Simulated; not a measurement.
Input file for the program:

Input:
```yaml
crystal:
  lattice:
    - [0.0, 2.1037563931, 2.1037563931]
    - [2.1037563931, 0.0, 2.1037563931]
    - [2.1037563931, 2.1037563931, 0.0]
  atoms:
    - { symbol: Mg, position: [0.0, 0.0, 0.0] }
    - { symbol: O, position: [0.5, 0.5, 0.5] }
kpoints:
  mp_grid: { grid: [11, 11, 11] }
hamiltonian:
  xc: r2scan
  pseudopotentials: { paw: { folder: ./paw }, kind: paw }
scf:
  occupations: { method: gaussian, width: 0.01 }
relax:
  f_tol: 0.01
  max_steps: 60
  cell: { stress_tol: 0.03 }
output: { eigenvalues: true }
```

Output (shortened):

```
Pseudopotential: Mg, paw, valence charge 10
Pseudopotential: O, paw, valence charge 6
Functional definition: r2SCAN
Crystal: 2 atoms, lattice volume = 18.622 Å³
Basis set: ecut = 500 eV, 459 PW (Γ), exchange–correlation on 96×96×96 points (64 copies of the dense FFT grid, shifted against one another)
Bands: 12, of which v1, the nominal top of the filled ones, is band 8 counted from 1 (7 counted from 0)
Symmetry: 48 space group operations
Space group: Fm-3m (ITA 225), of the structure as read, at distance tolerance 2.7e-5 Å
k-points: 56 of 1331
SCF iter   1: F=—  HF=-2497.900376 eV  |F-HF|=—  |Δ(HF+E_count)|=         —  Δρ=7.89e-2  dr2=6.00e-1  dr2_τ=6.66e-2  ethr=3.10e-3  ⟨swp⟩=6.0  Hψ=4214  notcnv=0
preconditioner: auto → none
SCF iter   2: F=—  HF=-2498.215697 eV  |F-HF|=—  |Δ(HF+E_count)|=   3.15e-1  Δρ=3.22e-2  dr2=1.05e-1  dr2_τ=7.72e-3  ethr=3.10e-3  ⟨swp⟩=2.2  Hψ=1744  notcnv=0
SCF iter   3: F=—  HF=-2498.318303 eV  |F-HF|=—  |Δ(HF+E_count)|=   1.03e-1  Δρ=6.63e-3  dr2=3.15e-3  dr2_τ=6.06e-4  ethr=6.59e-4  ⟨swp⟩=2.9  Hψ=1296  notcnv=0
SCF iter   4: F=—  HF=-2498.323183 eV  |F-HF|=—  |Δ(HF+E_count)|=   4.88e-3  Δρ=3.16e-3  dr2=1.49e-3  dr2_τ=1.46e-4  ethr=1.97e-5  ⟨swp⟩=2.7  Hψ=1130  notcnv=0
SCF iter   5: F=—  HF=-2498.322788 eV  |F-HF|=—  |Δ(HF+E_count)|=   3.96e-4  Δρ=2.90e-4  dr2=5.26e-6  dr2_τ=2.14e-6  ethr=9.29e-6  ⟨swp⟩=2.0  Hψ=1098  notcnv=0
SCF iter   6: F=—  HF=-2498.322797 eV  |F-HF|=—  |Δ(HF+E_count)|=   9.58e-6  Δρ=4.06e-5  dr2=1.27e-7  dr2_τ=2.13e-8  ethr=3.29e-8  ⟨swp⟩=2.5  Hψ=1049  notcnv=0
SCF iter   7: F=-2498.322797 eV  HF=-2498.322797 eV  |F-HF|=4.07e-10  |Δ(HF+E_count)|=   3.67e-8  Δρ=3.57e-6  dr2=9.69e-10  dr2_τ=1.80e-10  ethr=6.25e-10  ⟨swp⟩=5.0  Hψ=3268  notcnv=0
SCF 1 converged in 7 iterations: F = -2498.322797 eV  dr2 = 9.69e-10
relax step   1: F+E_penalty+E_count = -2498.32279725 eV  Δ(F+E_penalty+E_count) = +0.000e0 eV  max|allowed force component| = 0.0 eV/Å  Δτ_max = 0.0000 Å  P = +0.012 GPa  Ω = 18.622 Å³  (7 SCF iters, dr2 threshold 1.00e-7 eV, accepted)
Crystal: 2 atoms, lattice volume = 18.622 Å³
iter 1 solved again at ethr=1.08e-7 eV; its pass at ethr=3.10e-3 eV (dr2=1.73e-5 eV) is discarded
SCF iter   1: F=—  HF=-2498.322796 eV  |F-HF|=—  |Δ(HF+E_count)|=         —  Δρ=3.75e-6  dr2=1.36e-9  dr2_τ=2.36e-10  ethr=1.08e-7  ⟨swp⟩=3.1  Hψ=6019  notcnv=0
preconditioner: auto → none
SCF iter   2: F=—  HF=-2498.322797 eV  |F-HF|=—  |Δ(HF+E_count)|=   1.46e-6  Δρ=3.17e-6  dr2=6.81e-10  dr2_τ=1.70e-10  ethr=8.50e-12  ⟨swp⟩=3.3  Hψ=1306  notcnv=0
SCF iter   3: F=—  HF=-2498.322797 eV  |F-HF|=—  |Δ(HF+E_count)|=  8.32e-11  Δρ=1.12e-6  dr2=6.03e-11  dr2_τ=1.55e-11  ethr=4.26e-12  ⟨swp⟩=2.0  Hψ=844  notcnv=0
SCF iter   4: F=-2498.322797 eV  HF=-2498.322797 eV  |F-HF|=4.55e-12  |Δ(HF+E_count)|=  5.14e-11  Δρ=2.50e-7  dr2=6.64e-12  dr2_τ=1.57e-12  ethr=1.00e-12  ⟨swp⟩=3.6  Hψ=2896  notcnv=0
SCF 2 converged in 4 iterations: F = -2498.322797 eV  dr2 = 6.64e-12
relax step   2: F+E_penalty+E_count = -2498.32279725 eV  Δ(F+E_penalty+E_count) = -3.333e-10 eV  max|allowed force component| = 0.0 eV/Å  Δτ_max = 0.0000 Å  P = +0.012 GPa  Ω = 18.622 Å³  stress off target by 1.21e-2 GPa  SCF on the basis re-selected at this …
basis re-selected at this cell: Δ(F+E_penalty+E_count) = -3.333e-10 eV, ΔP =  0.000 GPa vs the last step
the relaxation is at rest under the 48 symmetry operations that the run kept from its start: a minimum is not shown …
SCF converged after 4 iterations
Stability not checked: this state was not tested for a lower state beside it, because too few of the mixer's solves of this state at the end of the SCF gave a …
Free energy (F): -2498.322797 eV
Harris-Foulkes:  -2498.322797 eV  (|F-HF|=4.55e-12)
Internal energy: -2498.322797 eV  (E = F + TS)
E sigma→0 (E₀):  -2498.322797 eV
Fermi energy:    10.522937 eV
--- Per-component energies (eV) ---
  E_band       = -312.765891
  E_kinetic    = 244.491116
  E_local      = -1693.781069  (includes V_loc(G=0)·N_el)
  E_nonlocal   = 246.649922
  E_hartree    = 563.028239
  E_xc         = -98.710928
  E_vxc        = -142.193719  (∫ρ·V_xc dr)
  E_paw        = -469.181448  (= ΣΔE_a)
  E_vpaw       = -103.068903  (= ΣTr[D̂ρ^β])
  E_aug_tail   = 0.000290  (compensation charges beyond the density's cutoff)
  E_vtau       = 9.079917  (kinetic-family band-sum trace: ∫τ·v_τ [+ j·A + Jᵃ·Aᵃ] dr)
  E_ewald      = -1290.760771
  E_core_change = -0.058149  (= ΣΔE_core)
  E_smearing   =  0.000000  (= −TS)
  E_closure    =  0.000000  (closes the sum)
  Σ components = -2498.322797   (vs F -2498.322797, Δ=0.00e0)
  [band-id]    e_kinetic+e_local+e_nonlocal+2·e_hartree+e_vxc+e_vpaw+e_augmentation_tail+e_vtau = -312.765968   (vs E_band -312.765891, Δ=-7.75e-5)
--- Forces (eV/Å), atoms counted from 1 ---
  atom   1  Mg     0.00000000     0.00000000     0.00000000
  atom   2  O      0.00000000     0.00000000     0.00000000
  max |Σ_I F_I| component: 0.0 eV/Å
--- Stress (GPa, compression-positive) ---
        0.012128       0.000000       0.000000
        0.000000       0.012128       0.000000
        0.000000       0.000000       0.012128
  P = ⅓ Tr σ = 0.0121 GPa (0.121 kbar)
--- Band table (eV; the first three rows and the last of 56) ---
  k-point 0: bands = ["-67.2180", "-32.2949", "-32.2949", "-32.2949", "-10.5300", "7.6841", "7.6841", "7.6841", "13.3617", "24.5364", "24.5364", "24.5364"]
  k-point 1: bands = ["-67.2174", "-32.3018", "-32.2955", "-32.2955", "-10.4401", "7.1571", "7.6263", "7.6263", "13.8777", "23.4569", "24.7484", "24.7484"]
  k-point 2: bands = ["-67.2157", "-32.3205", "-32.2972", "-32.2972", "-10.1898", "6.0002", "7.4756", "7.4756", "14.9614", "22.0181", "25.2320", "25.2320"]
  k-point 55: bands = ["-67.2073", "-32.3472", "-32.3443", "-32.3229", "-8.9717", "4.5884", "4.8009", "6.0500", "19.9778", "20.7066", "21.1435", "24.7525"]
--- Relaxed structure (1 steps of the walk, 1 accepted, 1 SCFs on fresh bases) ---
  F+E_penalty+E_count = -2498.32279725 eV   max|allowed force component| = 0.0 eV/Å   (the final SCF, on the basis selected at the relaxed cell)
  cell:  # Å, volume = 18.6216 Å³
    - [0.0, 2.1037563931, 2.1037563931]
    - [2.1037563931, 0.0, 2.1037563931]
    - [2.1037563931, 2.1037563931, 0.0]
  atoms:
    - { symbol: Mg, position: [0.0, 0.0, 0.0] }
    - { symbol: O, position: [0.49999999999999994, 0.49999999999999994, 0.49999999999999994] }
```

Cost: around 5 core-seconds (rough) on shared cores.

The cell was relaxed with r²SCAN under the symmetry of its start.

Potentials: the earlier of the program's two PAW sets. The files were generated under PBE; for other functionals the program regenerates the frozen cores, and for LDA and PBEsol the local potential too.

The program is a plane-wave DFT code.
